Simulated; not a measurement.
Formation energies at 0 K from plane-wave PAW r²SCAN, against the elements in the same set-up, with no fitted corrections:

```
phase                             ΔH_f (eV/atom)
--------------------------------  --------------
LuAu4, I4/m (Lu on 2a, Au on 8h)          -0.622
LuAu2, MoSi2 or CaC2 type                 -0.927
LuAu, CsCl type                           -0.932
```

### Question
Is LuAu, CsCl type stable against these phases and the elements?

### Answer
The lowest competing mixture is 0.75 LuAu2 + 0.25 Lu (fractions of atoms) at -0.696 eV/atom, so it lies 236 meV/atom below it and is stable within this set. The full set behind this holds at least three quarters of the ordered compounds of these elements in the selection from the Crystallography Open Database that was checked; others could change the result.

Standing as an ambient phase not checked: LuAu, CsCl type; LuAu4, I4/m (Lu on 2a, Au on 8h); LuAu2, MoSi2 or CaC2 type. Perhaps ordered models of mixed-site phases: LuAu4, I4/m (Lu on 2a, Au on 8h). All cells were relaxed under the symmetry of their starts (and spin orders); stability against distortions was not tested throughout. Spin–orbit coupling is left out wherever it is not named.

Potentials: the later of the program's two PAW sets.

Formation energies count from the lowest solids of the elements computed at the same level, not from gases.
